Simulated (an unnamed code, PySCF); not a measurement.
Problem. Find candidates with mean static polarisability 18 to 26 bohr³ (PBE/def2-TZVPD, PySCF); atomisation energy 370 to 480 kcal/mol (CCSD(T)/CBS(cc-pV(Q+d)Z,cc-pV(5+d)Z) + [CCSDT(Q) - CCSD(T)]/cc-pV(D+d)Z + core + X2C, the unnamed code); dipole moment zero by symmetry.

Solution. This is not unique; one that fits is 

| substance | mean static polarisability | atomisation energy | dipole moment | conditions |
|---|---|---|---|---|
| AlF3 (SMILES [F][Al]([F])[F]) | 23.1 bohr³ | 429.8 kcal/mol | 0.00 D | gas phase, geometry TPSSh-D3(BJ)/def2-TZVP; electronic, to ground-state atoms. No spin-orbit coupling |

Stability and synthesis are not judged here.
